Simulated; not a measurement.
TiSi:
```cif
data_Si4Ti4
_chemical_formula_sum 'Ti4 Si4'
_space_group_name_H-M_alt 'Pnma'
_space_group_IT_number 62
_space_group_name_Hall '-P 2ac 2n'
_cell_length_a 6.50572
_cell_length_b 3.63392
_cell_length_c 4.99042
_cell_angle_alpha 90.000
_cell_angle_beta 90.000
_cell_angle_gamma 90.000
loop_
_atom_site_label
_atom_site_type_symbol
_atom_site_symmetry_multiplicity
_atom_site_Wyckoff_symbol
_atom_site_fract_x
_atom_site_fract_y
_atom_site_fract_z
_atom_site_occupancy
Ti1 Ti 4 c 0.17584 0.25000 0.12845 1
Si1 Si 4 c 0.04402 0.25000 0.64466 1
```

Relaxed with r²SCAN.

**Question.** Decompose the optical modes at the zone centre into irreducible representations, and say which are infrared and Raman allowed.

**Answer.** Point group mmm: Γ_opt = 4Ag + 2Au + 2B1g + 3B1u + 4B2g + B2u + 2B3g + 3B3u. Infrared: B1u, B2u, B3u. Raman: Ag, B1g, B2g, B3g.

**Question.** Assign frequencies (DFPT, plane-wave PAW r²SCAN).

**Answer.** B3u 173, Ag 188, B1g 198, B2g 215, Au 244, B3g 246, B1u 258, Ag 258, B2g 271, Au 299, B1u 338, B3u 345, B2g 346, Ag 351, B2u 377, B1u 379, B3u 401, Ag 417, B2g 419, B3g 442, B1g 463 cm⁻¹.

Subscripts of B labels follow the axes of the standard setting.

The workflow started from a Materials Project entry (that database holds measured and hypothetical structures alike); the Crystallography Open Database copy checked does not list it. COD files the formula under space group No. 25, so this cell is another polymorph or a model. Its standing as an ambient phase is unchecked. The cell was relaxed with r²SCAN under the symmetry of its start; of distortions, only those at the zone centre were tested. The run is not spin-polarised. As this level gives no gap, phonon frequencies hold no LO–TO term and depend on the k-mesh and smearing (Fermi–Dirac, 0.1 eV here).

Potentials: the earlier of the program's two PAW sets.
